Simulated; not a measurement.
Zr$_{3}$N$_{4}$ (space group R-3m)

```yaml
crystal:
  lattice:
    - [1.70826, 0.98626, 8.33529]
    - [-1.70826, 0.98626, 8.33529]
    - [0.00000, -1.97252, 8.33529]
  atoms:
    - { symbol: Zr, position: [0.22234, 0.22234, 0.22234] }
    - { symbol: Zr, position: [0.77766, 0.77766, 0.77766] }
    - { symbol: Zr, position: [0.00000, 0.00000, 0.00000] }
    - { symbol: N, position: [0.62160, 0.62160, 0.62160] }
    - { symbol: N, position: [0.37840, 0.37840, 0.37840] }
    - { symbol: N, position: [0.86778, 0.86778, 0.86778] }
    - { symbol: N, position: [0.13222, 0.13222, 0.13222] }
```

Equation-of-state scan: isotropic scaling of the cell above, V₀ being its volume. The atoms relax within the cell's symmetry.

These are PBEsol (plane waves to 420 eV, PAW, scalar-relativistic) values and carry that method's errors. k mesh 11×11×11 (Γ-centred), Fermi-Dirac smearing 0.05 eV. Energies are smeared free energies. Stress and pressure are positive under compression. With the shape held, the modulus is that of even scaling; a crystal free to change shape is softer. This structure of Zr3N4 comes from the Materials Project and wasn't matched to a measured cell, so whether it has been observed is unchecked; the measured ambient cells at hand have space group No. 220. Zr3N4 is run without spin polarisation. Zr3N4 was relaxed with its symmetry unable to fall. The zero of ΔE is the relaxed starting cell.

```csv
V (Å³/atom),ΔE (meV/atom)
11.315,33.3
11.459,20.9
11.604,11.5
11.748,5.0
11.893,1.2
12.037,0.0
12.181,1.2
12.326,withheld
12.470,10.1
12.615,17.6
12.759,27.0
```

**Question.** Fit a third-order Birch-Murnaghan form (E₀, V₀, B₀, B₀′ free) to the given rows and predict ΔE at V = 12.326.

**Answer.** Least squares on the 10 given rows: ΔE = E₀ + (9V₀B₀/16)·y²·[2 + (B₀′ − 4)y], y = (V₀/V)^(2/3) − 1, with V₀ = 12.037 Å³/atom, B₀ = 221.1 GPa (160.2 GPa = 1 eV/Å³; the term in eV is multiplied by 1000), B₀′ = 4.20, E₀ = 0.01 meV/atom; root-mean-square residual 0.03 meV/atom. At 12.326 the fit gives 4.6 meV/atom; the calculation gives 4.6 meV/atom, the same to the digits shown. For the pressure the fit gives -5.0 GPa against the computed -5.0 GPa.

(Under strain, the slope of the energy per volume gives the stress and its curvature an elastic modulus.)
